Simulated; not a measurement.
Ca: Ba on the Ca sites

Method: DFT PBE, scalar-relativistic, plane waves, PAW. (420 eV cutoff, 8×8×8 k-mesh, Gaussian smearing of 0.10 eV, no spin polarisation)

The relaxed crystal:

```xyz
4
Lattice="5.5253 0.0000 0.0000 0.0000 -5.5253 0.0000 0.0000 0.0000 -5.5253" Properties=species:S:1:pos:R:3 pbc="T T T"
Ca    0.0000   -2.7626   -2.7626
Ca    2.7626    0.0000   -2.7626
Ca    2.7626   -2.7626    0.0000
Ca    0.0000    0.0000    0.0000
```

Ba takes some of the 4 Ca sites (atoms counted from 1 in the order above); cell and atoms are relaxed within the symmetry of each ordered start. A cell counts as relaxed under 0.15 GPa, and some kept their start between the end members' lattices, so volumes are rough. In these cells symmetry holds every atom in place, which can leave the energies too high. The mixing energy is per mixed site over the two end members in this structure and cell, which needn't be the stable phases, so a gain doesn't show that the mixture is stable. These are small ordered cells, not random alloys.

End members: Ca at 42.17 Å³/atom and Ba at 64.54 Å³/atom.

Q: Do Ca and Ba mix with a gain or a cost in energy here?

A: With a cost in all cells computed: 27.5 meV/site at x = 0.250 (sites 1), 30.3 meV/site at x = 0.500 (sites 3 4), 30.4 meV/site at x = 0.750 (sites 1 2 3).

Cost: 5 runs of about 2.3 core-minutes in all, on Arm Neoverse V1 (shared hosts).